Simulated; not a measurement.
CdTe (zinc blende, F-43m) at seven volumes, plane-wave PAW LDA, scaled uniformly. One row is withheld.

```
V (Å³/atom)  P (GPa)  gap on the k-mesh (eV)
-----------  -------  ----------------------
29.947          5.46                    0.90
30.934          3.31                    0.80
31.921          1.51                    0.71
32.908          0.00                    0.61
33.896             ?                       ?
34.883         -2.34                    0.44
35.870         -3.24                    0.36
```

Question: Fit the shown pressures and predict the withheld one.

Answer: Third-order Birch–Murnaghan: P = (3/2)B₀(x^(7/2) − x^(5/2))[1 + (3/4)(B′ − 4)(x − 1)] with x = (V₀/V)^(2/3). Least squares on the six rows gives V₀ = 32.907 Å³/atom, B₀ = 46.17 GPa, B′ = 4.80. At V = 33.896, x = 0.9805 and P = -1.27 GPa. The run itself gave -1.27 GPa.

Question: Do the same for the gap.

Answer: A parabola in y = ln(V/V₀) gives E_g = 0.61 + (-3.0)y + (1)y² eV; at y = 0.0296 that is 0.52 eV. The run gave 0.52 eV.

The LDA relaxation kept the symmetry of its start. Spin–orbit coupling is left out wherever it is not named.

Potentials: the earlier of the program's two PAW sets. The files were generated under PBE; for other functionals the program regenerates the frozen cores, and for LDA and PBEsol the local potential too.
